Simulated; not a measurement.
Polymorphs of CsCl, each relaxed with plane-wave PAW HSE06:

A: CsCl type (Pm-3m)
a = 4.175 Å, b = 4.175 Å, c = 4.175 Å, α = 90.00°, β = 90.00°, γ = 90.00°

| atom | site | symmetry | x | y | z |
|---|---|---|---|---|---|
| Cs | 1a | m-3m | 0.0000 | 0.0000 | 0.0000 |
| Cl | 1b | m-3m | 0.5000 | 0.5000 | 0.5000 |

B: rock salt (Fm-3m)
a = 7.040 Å, b = 7.040 Å, c = 7.040 Å, α = 90.00°, β = 90.00°, γ = 90.00°

```json
[
 {"atom": "Cs", "site": "4a", "symmetry": "m-3m", "x": "0.0000", "y": "0.0000", "z": "0.0000"},
 {"atom": "Cl", "site": "4b", "symmetry": "m-3m", "x": "0.5000", "y": "0.5000", "z": "0.5000"}
]
```

Put the candidates in order of energy per atom at 0 K, lowest first, for HSE06.

B (+0 meV/atom), A (+40 meV/atom)

Give each one's gap.

A 6.41 eV; B 6.13 eV.

Not the usual ambient phase: B. All cells were relaxed under the symmetry of their starts (and spin orders); stability against distortions was not tested throughout. Scalar-relativistic: spin–orbit coupling is off unless named, which matters more the heavier the elements.

Potentials: the earlier of the program's two PAW sets. The files were generated under PBE; for other functionals the program regenerates the frozen cores, and for LDA and PBEsol the local potential too.
